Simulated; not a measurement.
Consider the following.

Al3GaN4:
```
Al3GaN4
1.0
    3.13003     0.00000     0.00000
   -1.56502     2.71069     0.00000
    0.00000     0.00000    10.08187
Ga N Al
1 4 3
Direct
  0.33333   0.66667   0.00566
  0.33333   0.66667   0.20052
  0.66667   0.33333   0.44644
  0.33333   0.66667   0.69320
  0.66667   0.33333   0.93981
  0.66667   0.33333   0.25788
  0.33333   0.66667   0.50476
  0.66667   0.33333   0.75127
```

This is the PBEsol-relaxed structure.

Problem. All from plane-wave PAW PBEsol, unless another level is named. Estimate the largest static χ(2) component.

Solution. 5.8 pm/V.

Problem. And the static dielectric constant ε0 (ions relaxed, cell fixed)?

Solution. 8.64 (xx = yy), 10.0 (zz).

Problem. Next, the electronic dielectric constant ε∞ (DFPT)?

Solution. 4.79 (xx = yy), 4.99 (zz).

Problem. And the Born charges (a third of the trace)?

Solution. Ga +2.56, N -2.63 to -2.52, Al +2.54 to +2.65 e.

Space group P3m1. The start of the workflow was typed in or built on a structure type; neither database checked (COD, Materials Project) lists it. Whether it is the stable phase at ambient conditions was not checked. The cell was relaxed with PBEsol under the symmetry of its start; whether a distortion lowers the energy is not shown. Scalar-relativistic: spin–orbit coupling is off unless named, which matters more the heavier the elements.

Potentials: the earlier of the program's two PAW sets. The files were generated under PBE; for other functionals the program regenerates the frozen cores, and for LDA and PBEsol the local potential too.
